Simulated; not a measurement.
Crystals of one structure type (Cu3Au type), relaxed and computed with r²SCAN in a plane-wave PAW code.

```
crystal       a (Å)  ΔH_f (eV/atom)  B₀ by P(V) fit (GPa)
-------  ----------  --------------  --------------------
Nb3Ir         4.089           -0.13                   215
MoIr3         3.864           -0.29                   360
Mo3Ir         3.937            0.01                   291
Ir3W     (withheld)      (withheld)            (withheld)
```

Problem. Fill in the missing entries.

Solution. 
- Ir3W, a (Å): 3.870
- Ir3W, ΔH_f (eV/atom): -0.29
- Ir3W, B₀ by P(V) fit (GPa): 375

Constructed cells (a structure type filled with these elements, in neither database checked): Nb3Ir, Cu3Au type; MoIr3, Cu3Au type; Mo3Ir, Cu3Au type; Ir3W, Cu3Au type. Unstable at this level: Nb3Ir, Cu3Au type. All cells were relaxed under the symmetry of their starts (and spin orders); stability against distortions was not tested throughout. Named crystals with no word on spin ran without spin polarisation. Scalar-relativistic: spin–orbit coupling is off unless named, which matters more the heavier the elements.

Potentials: the earlier of the program's two PAW sets. The files were generated under PBE; for other functionals the program regenerates the frozen cores, and for LDA and PBEsol the local potential too.

Formation energies count from the lowest solids of the elements computed at the same level, not from gases.
